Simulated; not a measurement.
Sn3Ge in space group P-4m2 (No. 115; Ge on 1a, Sn on 2g, Sn on 1c) at seven volumes, the unnamed program at the PBEsol level (PAW), shape and atoms relaxed at each. One row is withheld.

```
V (Å³/atom)  P (GPa)
-----------  -------
28.881          5.47
29.833          3.32
30.786          1.52
31.738          0.00
32.690             ?
33.642         -2.35
34.594         -3.25
```

Task: Fit the shown pressures and predict the withheld one.

Result: P = (3/2)B₀(x^(7/2) − x^(5/2))[1 + (3/4)(B′ − 4)(x − 1)] with x = (V₀/V)^(2/3). Least squares on the six rows gives V₀ = 31.739 Å³/atom, B₀ = 46.3 GPa, B′ = 4.75. At V = 32.690, x = 0.9805 and P = -1.27 GPa. The run itself gave -1.28 GPa.

The start of the workflow was typed in or built on a structure type; neither database checked (COD, Materials Project) lists it. Whether it is the stable phase at ambient conditions was not checked. The PBEsol relaxation kept the symmetry of its start; of distortions, only those at the zone centre were tested. Scalar-relativistic: spin–orbit coupling is off unless named, which matters more the heavier the elements.

Potentials: the earlier of the program's two PAW sets. The files were generated under PBE; for other functionals the program regenerates the frozen cores, and for LDA and PBEsol the local potential too.
